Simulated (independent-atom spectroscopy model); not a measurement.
# X-ray reflectivity of HfO₂ / GaN

Model calculation of the specular X-ray reflectivity by Parratt recursion with Névot-Croce roughness and Henke factors; no beam divergence or background; θ is the grazing angle of incidence, not 2θ. Photon energy 10000 eV; layers from the top.

```
layer  density (g/cm³)  thickness (nm)  roughness of its top (nm)
 HfO₂             8.83            2.85                       0.58
  GaN             6.15       substrate                       0.66
```

```
θ (°)  log₁₀ R
  0.1    -0.03
 0.15    -0.05
  0.2    -0.08
 0.25    -0.14
  0.3    -0.90
 0.35    -1.28
  0.4    -1.54
 0.45    -1.75
  0.5    -1.94
 0.55    -2.11
  0.6    -2.27
 0.65    -2.43
  0.7    -2.60
 0.75    -2.76
  0.8    -2.92
 0.85    -3.09
  0.9    -3.26
 0.95    -3.44
    1    -3.62
 1.05    -3.80
  1.1    -3.98
 1.15    -4.16
  1.2    -4.34
 1.25    -4.50
  1.3    -4.65
 1.35    -4.78
  1.4    -4.90
 1.45    -5.00
  1.5    -5.09
 1.55    -5.18
  1.6    -5.26
 1.65    -5.35
  1.7    -5.45
 1.75    -5.55
  1.8    -5.66
 1.85    -5.78
  1.9    -5.90
 1.95    -6.04
    2    -6.18
 2.05    -6.32
  2.1    -6.47
 2.15    -6.63
  2.2    -6.80
 2.25    -6.96
  2.3    -7.13
 2.35    -7.30
  2.4    -7.46
 2.45    -7.63
  2.5    -7.78
 2.55    -7.94
  2.6    -8.09
 2.65    -8.23
  2.7    -8.37
 2.75    -8.51
  2.8    -8.66
 2.85    -8.80
  2.9    -8.94
```

The reflectivity stays below one half from 0.3° on. Away from its ends the grid shows no minima deeper than 0.02 in log₁₀ R, and log₁₀ R is -8.9 at 2.9°.
